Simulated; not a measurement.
**Formation energy of RaHg3 (BiF3-type structure)**

The computed numbers are results of PBEsol, scalar-relativistic (no spin polarisation) in a plane-wave PAW code at 600 eV, Γ-centred 8×8×8 mesh, 0.05 eV Gaussian smearing; PAW files: the program's generated set soft_2.

The cell came from substitution into a structure type; no database entry of this phase was matched, which doesn't show that none exists.

The structure is cubic, space group Fm-3m (No. 225). Conventional cell: a = 7.802 Å, b = 7.802 Å, c = 7.802 Å, α = 90.00°, β = 90.00°, γ = 90.00°. Ra (site symmetry m-3m) has 8 Hg at 3.38 Å as nearest neighbours. Hg (site symmetry m-3m) has 8 Hg at 3.38 Å as nearest neighbours. Hg (site symmetry -43m) is surrounded by 4 Ra at 3.38 Å and 4 Hg at 3.38 Å. (Shells end 15 % past the nearest neighbour.)

The elements were computed in their standard states with the same datasets, cutoff and functional (metals past bismuth relaxed, though not below 94.5 % of their measured volumes, the rest of the way estimated from pressure and bulk modulus). Total energies depend on the potentials used, so only differences within one code and one set of settings carry meaning.

Energy of the relaxed cell (4 atoms, smearing extrapolated to zero): -56190.829 eV. Elements, in eV/atom: Ra -15185.392, Hg -13668.017.

Task: What is the formation energy?

Result: [-56190.829 − (1 × -15185.392 + 3 × -13668.017)] / 4 = -0.35 eV/atom, or -33 kJ per mole of atoms.

The value is for 0 K, without zero-point energy. A negative value shows stability against the elements alone, not against other compounds or structures.

For elements this heavy, spin–orbit coupling would shift levels and gaps; it isn't included here.

Run times: 5 of the runs behind this (PBEsol single point; inputs of 4 atoms) needed 9.7 to 38 s of wall time each (median 11 s), on 4 threads (processor not recorded). The program was a development build.
